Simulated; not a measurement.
The computed numbers are results of LDA, scalar-relativistic (collinear spin) in a plane-wave PAW code at 420 eV, 6×6×10 k-mesh, Gaussian smearing of 0.05 eV; PAW files: the program's generated set soft_2.

A crystal of composition XPb2, relaxed at this level of theory, gives this pattern between 10° and 80°.

Cu Kα1 powder pattern (kinematic, no thermal factors).
2θ (°) (relative intensity): 29.02 (4), 33.00 (100), 34.85 (80), 44.51 (8), 48.75 (32), 58.94 (20), 60.13 (34), 60.14 (6), 67.02 (2), 69.23 (13), 70.33 (24), 76.76 (2), 79.91 (16)

Problem. Which lattice and cell does the pattern come from?

Solution. Hexagonal, space group P6/mmm (No. 191), a = 5.424 Å, b = 5.424 Å, c = 3.075 Å, α = 90.00°, β = 90.00°, γ = 120.00°. The line positions fix the lattice at most, not the space group, and lines under 1 % of the strongest aren't listed; this is the group of the computed cell.

The calculation on XPb2, where X is one element, gave:

- Band gap: zero (metallic)
- Density of states at the Fermi level: about 3 states/(eV·atom)
- Magnetic state: non-magnetic (the starting moments died out)
- Site spin moments: none
- f electrons (orthogonalised atomic orbitals): X 1.73
- Formation energy from the elements (0 K, uncorrected): 0.21 eV/atom (unstable against the elements)

Sites: X on 1a, Pb on 2d.

Problem. Which element is X?
A. Bi
B. At
C. Pa
D. Th

Solution. C. X is Pa, so the compound is PaPb2.

The cell came from substitution into a structure type; no database entry of this phase was matched, which doesn't show that none exists.

Spin–orbit coupling, which matters for such heavy elements, is left out. The run wasn't fully tested for a lower electronic state. The starting moments died out; a magnetic state reached from other starts isn't excluded.

The run behind this (3 atoms in its input, 2 SCF iterations) took 16 s of wall time on 4 threads (processor not recorded). The program was a development build.
